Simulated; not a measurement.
AlPd in space group P2_13 (No. 198; Al on 4a, Pd on 4a) at seven volumes, r²SCAN in a plane-wave PAW code, atoms relaxed at each in a fixed cubic cell. One row is withheld.

| V (Å³/atom) | P (GPa) |
|---|---|
| 13.094 | 19.51 |
| 13.525 | 11.86 |
| 13.957 | 5.42 |
| 14.389 | 0.00 |
| 14.820 | ? |
| 15.252 | -8.39 |
| 15.684 | -11.57 |

### Question
Fit the shown pressures and predict the withheld one.

### Answer
P = (3/2)B₀(x^(7/2) − x^(5/2))[1 + (3/4)(B′ − 4)(x − 1)] with x = (V₀/V)^(2/3). Least squares on the six rows gives V₀ = 14.389 Å³/atom, B₀ = 165 GPa, B′ = 4.78. At V = 14.820, x = 0.9805 and P = -4.54 GPa. The run itself gave -4.59 GPa.

The workflow started from a Materials Project entry (that database holds measured and hypothetical structures alike); the Crystallography Open Database copy checked does not list it. The structure is of the FeSi (B20) type, with Al and Pd ordered on separate sites. Whether it is the stable phase at ambient conditions was not checked. The r²SCAN relaxation kept the symmetry of its start; of distortions, only those at the zone centre were tested. The run is not spin-polarised.

Potentials: the later of the program's two PAW sets.
